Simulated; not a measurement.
SrSi:
```cif
data_Si4Sr4
_chemical_formula_sum 'Sr4 Si4'
_space_group_name_H-M_alt 'Cmcm'
_space_group_IT_number 63
_space_group_name_Hall '-C 2c 2'
_cell_length_a 4.81819
_cell_length_b 11.37276
_cell_length_c 4.04916
_cell_angle_alpha 90.000
_cell_angle_beta 90.000
_cell_angle_gamma 90.000
loop_
_atom_site_label
_atom_site_type_symbol
_atom_site_symmetry_multiplicity
_atom_site_Wyckoff_symbol
_atom_site_fract_x
_atom_site_fract_y
_atom_site_fract_z
_atom_site_occupancy
Sr1 Sr 4 c 0.00000 0.36087 0.25000 1
Si1 Si 4 c 0.00000 0.06396 0.25000 1
```
(The calculation used a cell of 4 atoms; values per cell refer to that cell.)

Relaxed at zero pressure with PBE in a plane-wave PAW code.

Q: The volume is raised by 9 % and shape and atoms relax at that volume. What pressure results, and how do the axes share the change?

A: -3.0 GPa; a 2.2 %, b 4.1 %, c 2.4 %; the energy rises by 26 meV/atom.

Q: Give the new structure.

A: 
Space group Cmcm (No. 63); a = 4.9247 Å, b = 11.8436 Å, c = 4.1465 Å, α = β = γ = 90.00°

```json
[
 {"atom": "Sr", "site": "4c", "symmetry": "m2m", "x": "0.0000", "y": "0.3636", "z": "0.2500"},
 {"atom": "Si", "site": "4c", "symmetry": "m2m", "x": "0.0000", "y": "0.0623", "z": "0.2500"}
]
```

The phase is kept; no other phase was compared at this pressure.

The workflow started from an entry of the Crystallography Open Database (COD). Its standing as an ambient phase is unchecked. The PBE relaxation kept the symmetry of its start; its stability against distortions is not shown here.

Potentials: the later of the program's two PAW sets.
